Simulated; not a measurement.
**C as a free-standing sheet: computed properties**

C:
```
C
1.0
    3.62227     0.00000     0.00000
    0.00000     3.62227     0.00000
    0.00000     0.00000    29.00000
C
6
Direct
  0.00000   0.00000   0.50000
  0.50000   0.50000   0.50000
  0.12981   0.62981   0.52085
  0.87019   0.37019   0.52085
  0.62981   0.87019   0.47915
  0.37019   0.12981   0.47915
```
The layer is periodic in x and y and isolated along z.

Method: DFT-r²SCAN+D4 with PAW potentials. Lattice and atoms are relaxed at this level; other levels are named.

**Structure**

```
Quantity                                     Value
-------------------------------------  -----------
In-plane lattice                       a = 3.622 Å
Distance between the outermost nuclei       1.21 Å
```

**Electronic structure**

```
Item                                                                                                             Result
------------------------------------------------------------------------------  ---------------------------------------
Band gap                                                                                             2.40 eV (indirect)
Valence-band maximum                                                            on the Γ–X line, 30 % of the way from Γ
Conduction-band minimum                                                         on the M–Γ line, 67 % of the way from M
Ionisation potential (Kohn–Sham)                                                                                6.41 eV
Electron affinity (Kohn–Sham)                                                                                   4.02 eV
Electron effective mass, in the valley on the M–Γ line, 67 % of the way from M                                  0.75 along x and along y (mₑ); lighter along the M–Γ line, heavier across it
Hole effective mass, in the valley on the Γ–X line, 30 % of the way from Γ                3.0 across the line, 1.5 along it (mₑ)
HSE06 gap on the r²SCAN+D4 cell                                                                                 3.30 eV
HSE06 ionisation potential                                                                                      6.88 eV
```

Space group P-42_1m (buckled pentagonal (penta-graphene)-type). The layer was typed in or built on a layer type; whether it exists free-standing was not checked. The r²SCAN+D4 relaxation kept the symmetry of its start; its stability against distortions is not shown here.

Potentials: the later of the program's two PAW sets.
